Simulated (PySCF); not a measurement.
A molecule has these computed properties:

| Quantity | Value |
|---|---|
| mean static polarisability (PBE0/def2-TZVP, PySCF; gas phase, geometry B3LYP-D3(BJ)/def2-SVP) | 63.3 bohr³ |
| highest occupied level (PBE/def2-TZVP, PySCF; gas phase, geometry B3LYP-D3(BJ)/def2-SVP) | -5.84 eV |
| orbital gap (PBE/def2-TZVP, PySCF; gas phase, geometry B3LYP-D3(BJ)/def2-SVP) | 2.67 eV |
| orbital gap (PBE0/def2-TZVP, PySCF; gas phase, geometry B3LYP-D3(BJ)/def2-SVP) | 4.99 eV |
| mean static polarisability (PBE/def2-TZVP, PySCF; gas phase, geometry B3LYP-D3(BJ)/def2-SVP) | 64.9 bohr³ |
| dipole moment (PBE0/def2-TZVP, PySCF; gas phase, geometry B3LYP-D3(BJ)/def2-SVP) | 3.05 D |
| highest occupied level (PBE0/def2-TZVP, PySCF; gas phase, geometry B3LYP-D3(BJ)/def2-SVP) | -7.28 eV |
| dipole moment (PBE/def2-TZVP, PySCF; gas phase, geometry B3LYP-D3(BJ)/def2-SVP) | 2.94 D |

Task: To which candidate do these values belong?
(A) CH6GeO2Si (SMILES [CH3][GeH]1[O][SiH2][O]1)
(B) H4AlClO3Si (SMILES [OH][Al]([OH])[O][SiH2]Cl)
(C) C5H4O2 (SMILES C=C1OC=CC1=O)
(D) C5H7F (SMILES CC1=CC[C@@H]1F)

Result: C, C5H4O2 (SMILES C=C1OC=CC1=O). The others differ: C5H7F (SMILES CC1=CC[C@@H]1F) has orbital gap 5.20 eV (PBE/def2-TZVP, PySCF) and dipole moment 1.68 D (PBE/def2-TZVP, PySCF); H4AlClO3Si (SMILES [OH][Al]([OH])[O][SiH2]Cl) has orbital gap 5.75 eV (PBE/def2-TZVP, PySCF) and highest occupied level -7.32 eV (PBE/def2-TZVP, PySCF); CH6GeO2Si (SMILES [CH3][GeH]1[O][SiH2][O]1) has orbital gap 5.38 eV (PBE/def2-TZVP, PySCF; gas phase, geometry PBE0-D3(BJ)/def2-SVP) and dipole moment 2.17 D (PBE/def2-TZVP, PySCF; gas phase, geometry PBE0-D3(BJ)/def2-SVP).
